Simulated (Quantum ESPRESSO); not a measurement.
Electric field gradients in Cs₃RbCl₄ (changed cell)

```
CELL_PARAMETERS angstrom
      7.01310     0.00000     0.00000
      0.00000     7.01310     0.00000
      0.00000     0.00000     7.01310
ATOMIC_POSITIONS crystal
  Rb 0.00000 0.00000 0.00000
  Cl 0.50000 0.00000 0.00000
  Cs 0.00000 0.50000 0.50000
  Cl 0.50000 0.50000 0.50000
  Cs 0.50000 0.00000 0.50000
  Cl 0.00000 0.00000 0.50000
  Cs 0.50000 0.50000 0.00000
  Cl 0.00000 0.50000 0.00000
```
The cell was made here from a computed Materials Project entry: one of 4 Cs replaced by Rb, cell and atoms relaxed (PBE without dispersion, pw.x of a modified build of Quantum ESPRESSO, symmetry kept). The parent is CsCl in Fm-3m; whether this form has been observed was not checked. The swapped cell is a model, not a known phase. Stability against distortions was not tested.

Convention: |Vzz| is the largest principal value, η_Q = (Vxx − Vyy)/Vzz, |C_Q| = |eQVzz/h|. Cores are frozen. Against all-electron runs on small test molecules, this scheme's |Vzz| missed by −3 to −9 % on Cl.

Quadrupole moments taken as inputs (sizes, barn, from the tables of PySCF and pymatgen): ⁸⁵Rb 0.276, ³⁵Cl 0.0817, ¹³³Cs 0.00343.

Problem. What do the calculations give at each independent site (field gradients by the PAW reconstruction of the field gradient on a scalar-relativistic PBE ground state (Quantum ESPRESSO, JTH datasets), 25 Ha, k-mesh 3×3×3 through Γ)?

Solution. 
| site | site symmetry | Vzz (10²¹ V/m²) | η_Q | ∣C_Q∣ (MHz) |
|---|---|---|---|---|
| Rb (atom 1) | m-3m | 0 | – | 0 (⁸⁵Rb) |
| Cl1 (atoms 2, 6, 8) | 4/mmm | 1.12 | 0.00 | 2.21 (³⁵Cl) |
| Cs (atoms 3, 5, 7) | 4/mmm | under 0.2 | – | under 0.016 (¹³³Cs) |
| Cl2 (atom 4) | m-3m | 0 | – | 0 (³⁵Cl) |
